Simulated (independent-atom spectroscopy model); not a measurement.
X-ray reflectivity of Ti / Si

Simulated: specular X-ray reflectivity by Parratt recursion with Névot-Croce roughness and Henke factors; no beam divergence or background; θ is the grazing angle of incidence, not 2θ. Photon energy 8047.8 eV; layers from the top.

| layer | density (g/cm³) | thickness (nm) | roughness of its top (nm) |
| --- | --- | --- | --- |
| Ti | 4.21 | 2.89 | 0.25 |
| Si | 2.33 | substrate | 0.64 |

```
θ (°)  log₁₀ R
  0.1    -0.03
 0.15    -0.04
  0.2    -0.08
 0.25    -0.74
  0.3    -1.15
 0.35    -1.41
  0.4    -1.62
 0.45    -1.79
  0.5    -1.94
 0.55    -2.08
  0.6    -2.21
 0.65    -2.34
  0.7    -2.46
 0.75    -2.59
  0.8    -2.71
 0.85    -2.83
  0.9    -2.95
 0.95    -3.08
    1    -3.20
 1.05    -3.33
  1.1    -3.46
 1.15    -3.58
  1.2    -3.71
 1.25    -3.83
  1.3    -3.96
 1.35    -4.07
  1.4    -4.17
 1.45    -4.27
  1.5    -4.35
 1.55    -4.41
  1.6    -4.47
 1.65    -4.51
  1.7    -4.55
 1.75    -4.59
  1.8    -4.62
 1.85    -4.65
  1.9    -4.69
 1.95    -4.72
    2    -4.76
 2.05    -4.80
  2.1    -4.85
 2.15    -4.89
  2.2    -4.94
 2.25    -4.99
  2.3    -5.05
 2.35    -5.10
  2.4    -5.15
 2.45    -5.21
  2.5    -5.27
 2.55    -5.32
```

The reflectivity stays below one half from 0.25° on. Away from its ends the grid shows no minima deeper than 0.02 in log₁₀ R, and log₁₀ R is -5.3 at 2.55°.
